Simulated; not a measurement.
# Two states of MnPbO3

```
CELL_PARAMETERS angstrom
0.00000 3.75662 3.75662
3.75662 0.00000 3.75662
3.75662 3.75662 0.00000
ATOMIC_POSITIONS crystal
Mn 0.00000 0.00000 0.00000
Mn 0.50000 0.50000 0.50000
O 0.75000 0.25000 0.25000
O 0.25000 0.75000 0.75000
O 0.25000 0.75000 0.25000
O 0.75000 0.25000 0.75000
O 0.25000 0.25000 0.75000
O 0.75000 0.75000 0.25000
Pb 0.25000 0.25000 0.25000
Pb 0.75000 0.75000 0.75000
```

Single point with r2SCAN. Cutoff 500 eV, PAW datasets, 6×6×6 Γ-centred k mesh, fermi-dirac filling (width 0.0158 eV).

State A: Mn1 up, Mn2 down (collinear spin). State B: Mn1 up, Mn2 up (collinear spin).

Question: Compare the two self-consistent states.

Answer: State A is lower by 20.8 meV an atom at zero smearing.

| state | free energy (meV/atom) | largest moment in a small sphere (μB) | net moment (μB/cell) | gap on mesh (eV) | pressure (GPa) | largest force (eV/Å) |
| --- | --- | --- | --- | --- | --- | --- |
| A | 0.0 | 2.30 | 0.00 | 0.19 | 12.3 | 0.00 |
| B | 20.4 | 2.54 | 6.03 | metal | 14.5 | 0.00 |

Origin: a known structure type with other elements, at an estimated volume, so it need not be a known compound. Caveats: no spin-orbit coupling, which can shift this gap by tenths of an eV; atoms or cell far from equilibrium; semilocal functionals often miss the gap of such magnets.

Timing: of two timed runs behind this (inputs of 10 atoms), the shorter needed 57 s of wall time and the longer 63 s, on 2 threads (processor not recorded). The program was a development build.
